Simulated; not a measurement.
The start is a generated cell, ZrN built in the AFLOW prototype AB_oF8_69_a_b (B24, as in TlF). Cell shape, volume and atoms are optimised at zero target pressure with PBE (plane waves to 420 eV, PAW, scalar-relativistic). First-step values are on the input's coarse k-mesh.

Input (later rounds restart from its end on a renewed k-mesh):
Input:
```yaml
crystal:
  lattice:
    - [0, 2.4218839, 2.6797186]
    - [2.2830498, 0, 2.6797186]
    - [2.2830498, 2.4218839, 0]
  atoms:
    - { symbol: Zr, position: [0, 0, 0] }
    - { symbol: N, position: [0.5, 0.5, 0.5] }
basis: { ecutwfc: 420, ecutrho_ratio: 4, xc_grid: 2, fft_grid_basis: typed }
kpoints: { mp_grid: { grid: [8, 8, 8] } }
hamiltonian:
  xc: pbe
  dispersion: none
  pseudopotentials: { paw: { folder: ./paw }, kind: paw }
scf: { occupations: { method: fermi_dirac, width: 0.05 } }
relax: { f_tol: 0.01, max_steps: 100, cell: { stress_tol: 0.02 } }
output: { forces: true, stress: true }
```

Does the structure survive the relaxation? Give the final space group.

The space group goes from Fmmm (No. 69) to Fm-3m (No. 225); the end is rock salt type, with 2 atoms in the primitive cell.

How does the volume per atom move from start to end?

-18.1 %, from 14.82 to 12.13 Å³/atom.

What band gap does the relaxed structure have at this level?

No gap (metallic).

What does it relax into? Give the structure.


```cif
data_N4Zr4
_chemical_formula_sum 'Zr4 N4'
_space_group_name_H-M_alt 'Fm-3m'
_space_group_IT_number 225
_space_group_name_Hall '-F 4 2 3'
_cell_length_a 4.59529
_cell_length_b 4.59529
_cell_length_c 4.59529
_cell_angle_alpha 90.000
_cell_angle_beta 90.000
_cell_angle_gamma 90.000
loop_
_atom_site_label
_atom_site_type_symbol
_atom_site_symmetry_multiplicity
_atom_site_Wyckoff_symbol
_atom_site_fract_x
_atom_site_fract_y
_atom_site_fract_z
_atom_site_occupancy
Zr1 Zr 4 a 0.00000 0.00000 0.00000 1
N1 N 4 b 0.50000 0.50000 0.50000 1
```
(The calculation used a cell of 2 atoms; values per cell refer to that cell.)

Final values are on a 17×17×17 k-mesh of the relaxed cell. No spin polarisation in the result. The relaxed primitive cell holds an odd number of electrons. A magnetic state may lie lower.

The run could not lose the symmetry of its start.

All atoms sit on sites fixed by symmetry, so only the cell could relax.
